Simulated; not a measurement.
## Mg3Se and its competing phases

Computed with an electronic-structure code, DFT PBE, scalar-relativistic, plane waves, PAW. Settings: cutoff 420 eV, Γ-centred meshes spaced at most about 0.3 Å⁻¹, and about 0.25 Å⁻¹ or finer for metals (2π included), Gaussian smearing. No spin polarisation.

Energies over the elements count from the elements' standard structures at the same level, with no fitted energy shifts.

These are static total energies at zero pressure. The reference form of Se is held partly by dispersion forces, which this level lacks.

The competitors are the elements and 3 reference phases of this chemical system (from databases or known types: Mg5Se, MgSe, MgSe2), relaxed at the same level; other known phases may be missing.

The candidate was reached from: random cell.

```
CELL_PARAMETERS angstrom
-1.85264 2.58631 5.46558
1.85264 -2.58631 5.46558
1.85264 2.58631 -5.46558
ATOMIC_POSITIONS crystal
Mg 0.23404 0.73404 0.50000
Mg 0.76596 0.26596 0.50000
Mg 0.50000 0.50000 0.00000
Se 0.00000 0.50000 0.50000
```

Question: Into what would it decompose?

Answer: Its formation energy is -0.206 eV/atom. The lowest competing mixture at this composition is this:

| phase | space group | source | share of atoms | ΔE_f (eV/atom) |
| --- | --- | --- | --- | --- |
| Mg | - | element | 0.5000 | -0.0019 |
| MgSe | P6_3mc (No. 186) | Materials Project | 0.5000 | -1.261 |

The lowest database cell of Mg (-0.0019) lies slightly below the reference, hence the non-zero entry.

The mixture lies at -0.631 eV/atom, and the candidate lies 0.43 eV/atom above it. The candidate matches no cell in the subsets of the Crystallography Open Database and the Materials Project at hand. The margin is far too high for a likely synthesis.
